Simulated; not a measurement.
A: hypothetical Cu (diamond), a = b = c = 5.231 Å, α = β = γ = 90.00°
B: CeO$_{2}$ (fluorite), a = b = c = 5.398 Å, α = β = γ = 90.00°
C: Ni (fcc, Cu type), a = 3.4628 Å, b = 3.4628 Å, c = 3.4628 Å, α = 90.00°, β = 90.00°, γ = 90.00°
D: BAs (zinc blende), a = 4.7679 Å, b = 4.7679 Å, c = 4.7679 Å, α = 90.00°, β = 90.00°, γ = 90.00°

Scan: energy over volume and axial ratio (atoms clamped). One method and one kind of scan serve all of them; meshes and ranges differ. All were relaxed with their symmetry unable to fall. CeO2 is run without spin polarisation. Cu is run without spin polarisation. Cu was placed on the diamond prototype; in this space group it isn't among the measured cells at hand, so it is a hypothetical phase, unless it forms under other conditions; the measured ambient cells at hand have space group No. 225. Relaxed Ni ends ferromagnetic. The magnetic order is the one the run started from; other orders were not tried. (This holds for the magnetic or f-shell members.) The filling of the f shell was not checked against other fillings, so treat energies with care. (This holds for the magnetic or f-shell members.)

Question: Rank these by shear modulus C′ = (C11 − C12)/2 (fitted) (highest first), as PBEsol (plane waves to 420 eV, PAW, scalar-relativistic) gives it.

Answer: B (125 GPa), D (103 GPa), C (70 GPa), A (-12 GPa)

(Under strain, the slope of the energy per volume gives the stress and its curvature an elastic modulus.)
